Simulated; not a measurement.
Level: r2SCAN, no spin polarisation; 500 eV; 9×9×9 Γ-centred mesh; fermi-dirac occupations (width 0.1 eV); the program, fixed geometry.

Computed maps in the lattice plane spanned by b (left to right, 3.84 Å, 12 points from zero) and c (bottom to top, 3.84 Å, 12 points from zero), 90° apart, at height 0.000 along a. The fields are smooth PAW ones with compensation charges, not the true ones near nuclei.

Valence density. Digits on a logarithmic scale: 0 up to 0.03 e/Å³, each further digit a factor of 1.6, 9 from 1.3 e/Å³ up:
```
999755555799
998655555689
776667776667
555689998655
555799999755
555799999755
555799999755
555689998655
776667776667
998655555689
999755555799
999755555799
```

Q: The cell is NbRu3. Which atoms lie within 0.2 Å of this plane, and where (fractions of b and c)?

A: Nb at (0.00, 0.00), Ru at (0.50, 0.50). The whole cell:
```
Nb Ru
1.0
     3.84188    0.00000    0.00000
     0.00000    3.84188    0.00000
     0.00000    0.00000    3.84188
Nb Ru
1 3
Direct
  0.00000 0.00000 0.00000
  0.00000 0.50000 0.50000
  0.50000 0.00000 0.50000
  0.50000 0.50000 0.00000
```

Origin: a known structure type with other elements, at an estimated volume, so it need not be a known compound.

The run behind this (4 atoms in its input) took 33 s of wall time on one thread (processor not recorded). The program was a development build.
